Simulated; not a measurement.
A run. Input:

Input:
```yaml
crystal:
  lattice:
    - [0.0, 2.3130946263, 2.3130946263]
    - [2.3130946263, 0.0, 2.3130946263]
    - [2.3130946263, 2.3130946263, 0.0]
  atoms:
    - { symbol: Li, position: [0.75, 0.75, 0.75] }
    - { symbol: Li, position: [0.25, 0.25, 0.25] }
    - { symbol: O, position: [0.0, 0.0, 0.0] }
kpoints:
  mp_grid: { grid: [10, 10, 10] }
  band_path:
    path:
      - [[0.0, 0.0, 0.0], [0.5, 0.0, 0.5], [0.625, 0.25, 0.625]]  # Γ-X-U
      - [[0.375, 0.375, 0.75], [0.0, 0.0, 0.0], [0.5, 0.5, 0.5], [0.5, 0.25, 0.75], [0.5, 0.0, 0.5]]  # K-Γ-L-W-X
      - [VBM, CBM]
    npoints: 18
basis: { xc_grid: 2 }
hamiltonian:
  xc: pbe
  pseudopotentials: { kind: paw }
scf:
  n_extra_bands: 8
  convergence: { dr2_threshold: 0.0000000001 }
  occupations: { method: fixed }
checkpoint: { write: static.run }
output:
  forces: true
  stress: true
  eigenvalues: true
  cutoff_correction: 700 eV
  dos:
    e_range: [-15.0, 12.0]
    de: 0.05
    nscf_kmesh: { grid: [16, 16, 16] }
    projected: { site_lists: { cell: [Li, O] } }
```

Output (shortened):

```
Pseudopotential: Li, paw, valence charge 3
Pseudopotential: O, paw, valence charge 6
Functional definition: PBE
Crystal: 3 atoms, lattice volume = 24.752 Å³
Basis set: ecut = 420 eV, 531 PW (Γ), exchange–correlation on 48×48×48 points (8 copies of the dense FFT grid, shifted against one another)
Bands: 14, of which v1, the nominal top of the filled ones, is band 6 counted from 1 (5 counted from 0)
Symmetry: 48 space group operations
Space group: Fm-3m (ITA 225), of the structure as read, at distance tolerance 2.9e-5 Å
k-points: 47 of 1000
SCF iter   1: F=—  HF=-979.862845 eV  |F-HF|=—  |Δ(HF+E_count)|=         —  Δρ=4.84e-4  dr2=9.34e-6  ethr=1.77e-3  ⟨swp⟩=4.0  Hψ=2925  notcnv=0  defer=246
preconditioner: auto → none
SCF iter   2: F=—  HF=-979.862792 eV  |F-HF|=—  |Δ(HF+E_count)|=   5.36e-5  Δρ=4.51e-4  dr2=3.59e-5  ethr=7.78e-8  ⟨swp⟩=2.1  Hψ=1391  notcnv=0  defer=275
SCF iter   3: F=—  HF=-979.862803 eV  |F-HF|=—  |Δ(HF+E_count)|=   1.07e-5  Δρ=2.05e-4  dr2=2.80e-6  ethr=7.78e-8  ⟨swp⟩=2.0  Hψ=713  notcnv=0  defer=176
SCF iter   4: F=—  HF=-979.862809 eV  |F-HF|=—  |Δ(HF+E_count)|=   6.35e-6  Δρ=1.26e-4  dr2=1.81e-6  ethr=2.33e-8  ⟨swp⟩=2.4  Hψ=624  notcnv=0  defer=133
SCF iter   5: F=—  HF=-979.862812 eV  |F-HF|=—  |Δ(HF+E_count)|=   3.05e-6  Δρ=5.74e-5  dr2=5.69e-7  ethr=1.51e-8  ⟨swp⟩=2.0  Hψ=589  notcnv=0  defer=133
SCF iter   6: F=—  HF=-979.862812 eV  |F-HF|=—  |Δ(HF+E_count)|=   1.31e-8  Δρ=1.35e-5  dr2=3.52e-8  ethr=4.74e-9  ⟨swp⟩=1.6  Hψ=600  notcnv=0  defer=133
SCF iter   7: F=—  HF=-979.862812 eV  |F-HF|=—  |Δ(HF+E_count)|=   6.62e-9  Δρ=2.02e-6  dr2=8.28e-10  ethr=2.93e-10  ⟨swp⟩=1.7  Hψ=619  notcnv=0  defer=133
SCF iter   8: F=-979.862812 eV  HF=-979.862812 eV  |F-HF|=3.38e-11  |Δ(HF+E_count)|=  1.67e-10  Δρ=4.66e-7  dr2=4.43e-11  ethr=1.00e-12  ⟨swp⟩=7.4  Hψ=3368  notcnv=0
SCF 1 converged in 8 iterations: F = -979.862812 eV  dr2 = 4.43e-11
NSCF: frozen V_eff on 16 k-points
NSCF: frozen V_eff on 16 k-points
NSCF: frozen V_eff on 16 k-points
NSCF: frozen V_eff on 11 k-points
NSCF: frozen V_eff on 5 k-points
NSCF: frozen V_eff on 11 k-points
NSCF: frozen V_eff on 9 k-points
NSCF: frozen V_eff on 5 k-points
NSCF: frozen V_eff on 9 k-points
NSCF: frozen V_eff on 4 k-points
NSCF: frozen V_eff on 6 k-points
NSCF: frozen V_eff on 4 k-points
NSCF: frozen V_eff on 6 k-points
NSCF: frozen V_eff on 4 k-points
NSCF: frozen V_eff on 129 k-points
NSCF: frozen V_eff on 145 k-points
SCF converged after 8 iterations
Free energy (F): -979.862812 eV
Harris-Foulkes:  -979.862812 eV  (|F-HF|=3.38e-11)
Internal energy: -979.862812 eV  (E = F + TS)
E sigma→0 (E₀):  -979.862812 eV
Estimated correction to a cutoff of 700 eV: -0.006126 eV
Fermi energy:    2.900783 eV
--- Per-component energies (eV) ---
  E_band       = -174.071990
  E_kinetic    = 222.556037
  E_local      = -569.106099  (includes V_loc(G=0)·N_el)
  E_nonlocal   = -18.099008
  E_hartree    = 188.233168
  E_xc         = -97.534456
  E_vxc        = -124.818576  (∫ρ·V_xc dr)
  E_paw        = -200.209477  (= ΣΔE_a)
  E_vpaw       = -61.073158  (= ΣTr[D̂ρ^β])
  E_aug_tail   = 0.002613  (compensation charges beyond the density's cutoff)
  E_ewald      = -505.705590
  E_smearing   =  0.000000  (= −TS)
  E_closure    = 0.000000  (closes the sum)
  Σ components = -979.862812   (vs F -979.862812, Δ=0.00e0)
  [band-id]    e_kinetic+e_local+e_nonlocal+2·e_hartree+e_vxc+e_vpaw+e_augmentation_tail = -174.071855   (vs E_band -174.071990, Δ=1.35e-4)
--- Forces (eV/Å), atoms counted from 1 ---
  atom   1  Li     0.00000000     0.00000000     0.00000000
  atom   2  Li     0.00000000     0.00000000     0.00000000
  atom   3  O      0.00000000     0.00000000     0.00000000
  max |Σ_I F_I| component: 3.70e-17 eV/Å
--- Stress (GPa, compression-positive) ---
       -0.003091       0.000000       0.000000
        0.000000      -0.003091       0.000000
        0.000000       0.000000      -0.003091
  P = ⅓ Tr σ = -0.0031 GPa (-0.031 kbar)
--- Band table (eV; the first three rows and the last of 47) ---
  k-point 0: bands = ["-40.0639", "-39.7388", "-12.5342", "2.9008", "2.9008", "2.9008", "8.1355", "14.8200", "14.8200", "14.8200", "21.8573", "21.8573", "21.8573", "24.1857"]
  k-point 1: bands = ["-40.0547", "-39.7456", "-12.5149", "2.5624", "2.8543", "2.8543", "8.4115", "14.8356", "14.9647", "14.9647", "20.8334", "20.8334", "22.1878", "25.6923"]
  k-point 2: bands = ["-40.0283", "-39.7656", "-12.4626", "1.7835", "2.7369", "2.7369", "9.1069", "14.7534", "15.2333", "15.2333", "19.8290", "19.8290", "23.0701", "27.9565"]
  k-point 46: bands = ["-39.9002", "-39.8675", "-12.2550", "1.1307", "1.3844", "1.4533", "9.7528", "13.6782", "16.7824", "17.1403", "20.1546", "22.0534", "25.3960", "27.0338"]
```

Cost: around 4 core-seconds (rough) on shared cores.

The cell was relaxed with PBE under the symmetry of its start.

Potentials: the later of the program's two PAW sets.

The program is a plane-wave DFT code.
